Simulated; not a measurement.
## Single point on ZnBi

System: generated ZnBi in an hcp lattice with alternating layers, strained and with atoms displaced.

PBE, all-electron LAPW, scalar-relativistic, point nucleus. 3×3×1 Γ-centred k-points (coarse, not zone-converged), Fermi–Dirac occupations at kT = 0.15 eV. For a metal, stress, forces and moments on so few k-points can be far from the converged ones. No spin polarisation. The cell's electron count is odd, so a run with spin could end lower. Atoms are numbered as listed.

```
Bi Zn
1.0
     3.22276    0.10587    0.03178
    -1.51970    2.71506    0.04265
     0.05190    0.11038    5.38941
Bi Zn
1 1
Direct
  0.07061 0.47099 0.92600
  0.41617 0.07066 0.42543
```

Problem. Predict the output of the run.

Solution. 
| atom | Fx (eV/Å) | Fy (eV/Å) | Fz (eV/Å) |
| --- | --- | --- | --- |
| Bi1 | 0.026 | -0.025 | 0.016 |
| Zn2 | -0.026 | 0.025 | -0.016 |

Stress (GPa; xx, yy, zz, yz, xz, xy; compression positive): -2.19, -0.75, 15.70, -0.72, -0.99, -4.47.

```
All-electron free energy E − TS (its zero hangs on the relativistic scheme and nucleus) : -634754.957 eV
Pressure                                                                                : 4.25 GPa
Largest force                                                                           : 0.039 eV/Å
```

Problem. What does r2SCAN by all-electron PAW datasets generated for the cell without frozen cores, scalar-relativistic, point nucleus give for this geometry?

Solution. Against PBE, the pressure drops by 1.45 GPa to 2.80 GPa, and the forces move by 0.018 eV/Å (r.m.s. over the atoms).

Problem. Now LDA (PW92) by all-electron full-potential LAPW, scalar-relativistic, point nucleus at the same geometry. How do the results move?

Solution. Beside PBE, the pressure decreases by 5.07 GPa to -0.82 GPa, and the forces move by 0.020 eV/Å (r.m.s. over the atoms).
